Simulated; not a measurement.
# Calculated field gradients at the nuclei for SrMgSnP2O8

The cell is a computed structure from the Materials Project (it need not be an observed phase), atoms as given.

Space group P-1 (No. 2); a = 5.6114, b = 7.1536, c = 10.0563 Å, α = 107.49°, β = 104.79°, γ = 96.83°.

```
site  Wyckoff  site symmetry       x       y       z
  Sr       2i              1  0.8016  0.2489  0.0375
  Mg       2i              1  0.6210  0.2783  0.6384
  Sn       2i              1  0.9641  0.7529  0.5835
  P7       2i              1  0.8458  0.8000  0.2135
  P9       2i              1  0.4638  0.2672  0.2816
 O11       2i              1  0.1202  0.3588  0.9182
 O12       2i              1  0.5820  0.7509  0.2322
 O13       2i              1  0.1210  0.9872  0.8028
 O14       2i              1  0.7206  0.5812  0.6994
 O16       2i              1  0.5109  0.8109  0.5856
 O18       2i              1  0.6437  0.8944  0.8682
 O22       2i              1  0.0655  0.8248  0.3540
 O24       2i              1  0.7301  0.3827  0.2980
```

One atom of each set is listed.

Method: Kohn–Sham DFT, r2SCAN, plane waves and PAW, scalar-relativistic, 500 eV cutoff, Γ-centred 4×3×3 k-points, Fermi–Dirac smearing 0.02 eV.

V_zz is the principal component of the electric field gradient with the largest magnitude, η = (V_xx − V_yy)/V_zz and C_Q = eQV_zz/h.

⁸⁷Sr: I = 9/2, Q = 305.0 mb; 25Mg: I = 5/2, Q = 199.4 mb; 17O: I = 5/2, Q = -25.58 mb. Nuclear quadrupole moments: year-2017 set (Pyykkö).

| site | atoms | first shell | V_zz (10²¹ V/m²) | η | C_Q (MHz) |
| --- | --- | --- | --- | --- | --- |
| Sr | 2 | 5 O at 2.49–2.67 Å; also 3 O at 3.00–3.06 Å | 8.89 | 0.49 | 65.5 |
| Mg | 2 | 4 O at 1.97–2.05 Å; also 3 O at 3.18–3.32 Å | -1.75 | 0.66 | -8.43 |
| Sn | 2 | 5 O at 2.21–2.69 Å; also 2 O at 2.93–3.04 Å | -17.76 | 0.35 | – |
| P7 | 2 | 4 O at 1.53–1.57 Å | -1.97 | 0.82 | – |
| P9 | 2 | 4 O at 1.51–1.59 Å | -3.08 | 0.57 | – |
| O11 | 2 | 1 P at 1.53 Å; also 2 Sr at 2.57–2.67 Å, 1 Mg at 3.27 Å | 8.22 | 0.13 | -5.09 |
| O12 | 2 | 1 P at 1.55 Å, 1 Mg at 1.97 Å, angle 149°; also 1 Sr at 3.00 Å | 9.87 | 0.44 | -6.11 |
| O13 | 2 | 1 P at 1.57 Å, 1 Sn at 2.21 Å, angle 110°; also 1 Sr at 2.66 Å | 8.87 | 0.83 | -5.49 |
| O14 | 2 | 1 P at 1.59 Å, 1 Mg at 2.03 Å, angle 126°; also 1 Sn at 2.45 Å, 1 Sr at 3.06 Å | 8.25 | 0.63 | -5.10 |
| O16 | 2 | 1 P at 1.58 Å, 1 Mg at 2.05 Å, angle 143°; also 2 Sn at 2.63–3.04 Å, 1 Mg at 3.18 Å | 9.19 | 0.34 | -5.68 |
| O18 | 2 | 1 P at 1.51 Å; also 2 Sr at 2.49–3.06 Å | 8.56 | 0.15 | -5.30 |
| O22 | 2 | 1 P at 1.57 Å, 1 Mg at 1.98 Å, angle 127°; also 2 Sn at 2.69–2.93 Å | 8.77 | 0.29 | -5.42 |
| O24 | 2 | 1 P at 1.56 Å; also 2 Sn at 2.31–3.11 Å, 1 Sr at 2.66 Å, 1 Mg at 3.32 Å | 8.30 | 0.45 | -5.14 |

At O12, O14, O16 and O22 V_zz points along the shorter of its two bonds, to P (within 7°) in each case. At O11, O18 and O24 V_zz points along its bond to P (within 12°) in each case.

Sn, P have no stable isotope with a ground-state quadrupole moment in the table, so no C_Q is given.

The largest force is 0.5 eV/Å, so the atoms aren't at the calculated equilibrium and relaxing them would move these values. Without spin–orbit coupling (the program notes it for Sn and Sr) the gradients can shift by some per cent, and by up to a factor of two, as the program warns. With these PAW files V_zz is typically within 2 to 3 % of all-electron values, but misses above 10 % occur on Sn.

Time and hardware: a run of the calculation behind this (26 atoms in its input) needed 3.8 min (wall time) on one thread of Arm Neoverse V1. The command was `dft run input.yaml --threads 1 --pin off --max-ram 2560MiB --backend cpu --events-out ev --progress --plain --runs-dir out`. The host was shared, and the program was a development build.
